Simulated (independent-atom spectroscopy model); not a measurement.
## X-ray reflectivity of SrTiO₃ / InP

Calculated: specular X-ray reflectivity by Parratt recursion with Névot-Croce roughness and Henke factors; no beam divergence or background; θ is the grazing angle of incidence, not 2θ. Photon energy 8047.8 eV; layers from the top.

```
 layer  density (g/cm³)  thickness (nm)  roughness of its top (nm)
SrTiO₃             4.75            6.41                       0.35
   InP             4.81       substrate                       0.42
```

(θ (°), log₁₀ R): (0.100, -0.01), (0.150, -0.02), (0.200, -0.04), (0.250, -0.07), (0.300, -0.28), (0.350, -0.92), (0.400, -1.32), (0.450, -1.64), (0.500, -1.91), (0.550, -2.14), (0.600, -2.34), (0.650, -2.51), (0.700, -2.65), (0.750, -2.78), (0.800, -2.89), (0.850, -3.00), (0.900, -3.10), (0.950, -3.20), (1.000, -3.31), (1.050, -3.42), (1.100, -3.53), (1.150, -3.64), (1.200, -3.74), (1.250, -3.84), (1.300, -3.92), (1.350, -4.00), (1.400, -4.07), (1.450, -4.13), (1.500, -4.19), (1.550, -4.25), (1.600, -4.32), (1.650, -4.39), (1.700, -4.47), (1.750, -4.55), (1.800, -4.63), (1.850, -4.71), (1.900, -4.79), (1.950, -4.86), (2.000, -4.93), (2.050, -4.99)

The reflectivity stays below one half from 0.35° on. Away from its ends the grid shows no minima deeper than 0.02 in log₁₀ R, and log₁₀ R is -5.0 at 2.05°.
